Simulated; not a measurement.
The relaxed structure here is a generated cell of ZrRu: the first start was made by placing the elements on the sites of a structure type, and the end was not matched to a known phase here, so it may be hypothetical.

One stationary structure of ZrRu. Calculation: PBE (plane waves to 420 eV, PAW, scalar-relativistic).

```cif
data_Ru2Zr2
_chemical_formula_sum 'Ru2 Zr2'
_space_group_name_H-M_alt 'P 1'
_space_group_IT_number 1
_cell_length_a 5.57370
_cell_length_b 5.57370
_cell_length_c 5.57370
_cell_angle_alpha 145.544
_cell_angle_beta 133.242
_cell_angle_gamma 59.360
loop_
_space_group_symop_operation_xyz
  'x, y, z'
loop_
_atom_site_label
_atom_site_type_symbol
_atom_site_fract_x
_atom_site_fract_y
_atom_site_fract_z
_atom_site_occupancy
Ru1 Ru 0.87137 0.12137 0.75000 1
Ru2 Ru 0.12863 0.87863 0.25000 1
Zr1 Zr 0.63191 0.38191 0.25000 1
Zr2 Zr 0.36809 0.61809 0.75000 1
```

**Question.** Determine the symmetry and give the standard cell with its independent sites.

**Answer.** Space group Imma (No. 74); a = 3.3016 Å, b = 4.4234 Å, c = 9.6849 Å, α = 90.00°, β = 90.00°, γ = 90.00°

```tsv
atom	site	symmetry	x	y	z
Ru	4e	mm2	0.0000	0.2500	0.1214
Zr	4e	mm2	0.0000	0.2500	0.6181
```

**Question.** Give the shortest distances between elements (the closest pairs, up to four, under 3.6 Å).

**Answer.** Ru–Zr 2.76 Å; Ru–Ru 2.99 Å; Zr–Zr 3.04 Å.

The volume per atom is 17.68 Å³, the band gap is no gap (metallic) and the density of states at the Fermi level comes out as about 0.92 states/eV/atom (0.05 eV Fermi–Dirac broadening, 17×17×17 k-mesh).

No spin polarisation in the result.

It was reached from a disturbed copy of a I4₁/amd (No. 141) cell, against which it lies -0.06 eV/atom.
